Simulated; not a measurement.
CaTiO$_{3}$ (cubic perovskite)

```yaml
crystal:
  lattice:
    - [7.76428, 0.00000, 0.00000]
    - [3.88214, 3.88214, 0.00000]
    - [0.00000, 0.00000, 3.88214]
  atoms:
    - { symbol: Ca, position: [0.00000, 0.00000, 0.00000] }
    - { symbol: Ca, position: [0.50000, 0.00000, 0.00000] }
    - { symbol: Ti, position: [0.00000, 0.50000, 0.50000] }
    - { symbol: Ti, position: [0.50000, 0.50000, 0.50000] }
    - { symbol: O, position: [0.75000, 0.50000, 0.50000] }
    - { symbol: O, position: [0.25000, 0.50000, 0.50000] }
    - { symbol: O, position: [0.00000, 0.50000, 0.00000] }
    - { symbol: O, position: [0.50000, 0.50000, 0.00000] }
    - { symbol: O, position: [0.25000, 0.00000, 0.50000] }
    - { symbol: O, position: [0.75000, 0.00000, 0.50000] }
```

A phonon eigenvector at M = (0.5, 0.5, 0.0) is frozen into this cell: atom i moves by Q times the vector below, so Q is the largest atomic displacement, in Å. The cell is held. (q is in reciprocal vectors of the primitive cell; the cell shown is doubled to hold the pattern.)

```csv
atom,x,y,z
O5,0.000,1.000,0.000
O6,0.000,-1.000,0.000
O9,-1.000,0.000,0.000
O10,1.000,0.000,0.000
```

Atoms not listed stay in place.

Calculation: PBE (plane waves to 420 eV, PAW, scalar-relativistic). k mesh 9×9×9 (Γ-centred), Fermi-Dirac smearing 0.05 eV. The energy includes the smearing's −TS. CaTiO3 is run without spin polarisation. CaTiO3 was relaxed with its symmetry unable to fall. This is a high-temperature form of CaTiO3. The zero of ΔE is the undisplaced structure.

| Q (Å) | ΔE (meV/cell) |
|---|---|
| -0.660 | 311 |
| -0.550 | -181 |
| -0.440 | -343 |
| -0.330 | -302 |
| -0.220 | -172 |
| -0.110 | -49 |
| 0.000 | 0 |
| 0.110 | -49 |
| 0.220 | -172 |
| 0.330 | -302 |
| 0.440 | -343 |
| 0.550 | -181 |
| 0.660 | 311 |

Task: Is this a single well or a double well?

Result: A double well: the undisplaced structure is a maximum between two minima.

Task: By a smooth curve through the points, how far does the most displaced atom move to reach the deepest minimum?

Result: 0.42 Å from zero.

Task: By a smooth curve, how deep is the well, measured from the undisplaced structure?

Result: 347 meV/cell, cell held fixed.

Task: What harmonic wavenumber does the curvature at Q = 0 give?

Result: About 190i cm⁻¹. By second differences, E″ = -8.47 eV/Å², M = Σ mᵢ|uᵢ|² = 64.0 u, ν̃ = 521.5·√(|E″|/M), imaginary since E″ < 0.

(A displaced cell: forces are minus the slopes of the energy, force constants its curvatures, and phonons follow from these.)
